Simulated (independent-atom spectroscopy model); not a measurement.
Model calculation of the angle-resolved photoelectron peak ratio of a uniform film on a substrate, with effective attenuation lengths from TPP-2M inelastic mean free paths (nominal band gaps) corrected for elastic scattering by the single-scattering albedo, Dirac-Hartree-Slater cross sections, magic-angle geometry in the dipole approximation. Angles are from the surface normal. Film BaTiO₃ (5.39 g/cm³) on InP (4.81 g/cm³), photon energy 1486.7 eV, peaks Ba 3d5/2 (film) and In 3d5/2 (substrate).

Attenuation lengths: 1.24 nm for the film peak in the film, 1.71 nm for the substrate peak in the film and 1.98 nm in the substrate.

Question: The model is R = R∞·[1 − exp(−d/(L_f cos θ))]/exp(−d/(L_s cos θ)), with L_f and L_s the lengths of the film and substrate peaks in the film, and R∞ = 0.8507 the ratio of the two bulk signals. How thick is the film?

```tsv
emission angle (°)	film/substrate ratio
0	96.9
10	104
20	131
30	202
```

Answer: d = 8.1 nm. At normal emission 1 − exp(−d/L_f) = 0.999 and exp(−d/L_s) = 0.00877, which gives R ≈ 96.9.
